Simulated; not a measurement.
AlAs:
```
CELL_PARAMETERS angstrom
      4.00387     0.00000     0.00000
     -2.00194     3.46746     0.00000
      0.00000     0.00000     6.57922
ATOMIC_POSITIONS crystal
  Al 0.33333 0.66667 0.00073
  Al 0.66667 0.33333 0.50073
  As 0.33333 0.66667 0.37527
  As 0.66667 0.33333 0.87527
```

x, y and z are the axes in which the lattice vectors are written.

Give the high-frequency dielectric tensor and the Born effective charge tensors of the independent atoms from DFPT, PBEsol (plane waves, PAW).


ε∞:
```
9.36  0.00  0.00
0.00  9.36  0.00
0.00  0.00  10.2
```
Z* of atom 1 (Al), rows: field, columns: displacement, in e:
```
2.09  0.00  0.00
0.00  2.09  0.00
0.00  0.00  2.31
```
Z* of atom 3 (As), rows: field, columns: displacement, in e:
```
-2.09   0.00   0.00
 0.00  -2.09   0.00
 0.00   0.00  -2.31
```

Static charges for comparison (Bader): Al1 +1.96, As3 -1.96 e. Born charges measure polarisation by displacement and can exceed these by far.

Space group P6_3mc (wurtzite). The workflow started from a Materials Project entry (that database holds measured and hypothetical structures alike); the Crystallography Open Database copy checked does not list it. It is not the phase usual at ambient conditions (space group No. 216). The cell was relaxed with PBEsol under the symmetry of its start; whether a distortion lowers the energy is not shown. Spin–orbit coupling is left out wherever it is not named.

Potentials: the later of the program's two PAW sets.
